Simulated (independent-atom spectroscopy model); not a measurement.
## Angle-resolved photoemission from 0.84 nm NbN on Si

Model calculation of the angle-resolved photoelectron peak ratio of a uniform film on a substrate, with effective attenuation lengths from TPP-2M inelastic mean free paths (nominal band gaps) corrected for elastic scattering by the single-scattering albedo, Dirac-Hartree-Slater cross sections, magic-angle geometry in the dipole approximation. Angles are from the surface normal. Film NbN (7.54 g/cm³) on Si (2.33 g/cm³), photon energy 1486.7 eV, peaks Nb 3p3/2 (film) and Si 2s (substrate).

Attenuation lengths: 1.53 nm for the film peak in the film, 1.77 nm for the substrate peak in the film and 2.75 nm in the substrate.

The ratio is R = R∞·[1 − exp(−d/(L_f cos θ))]/exp(−d/(L_s cos θ)), with L_f and L_s the first two lengths and R∞ = 2.763 the ratio of the bulk signals, which holds the third.

```tsv
emission angle (°)	film/substrate ratio
0	1.87
10	1.91
20	2.02
30	2.24
40	2.62
45	2.91
50	3.31
55	3.88
```
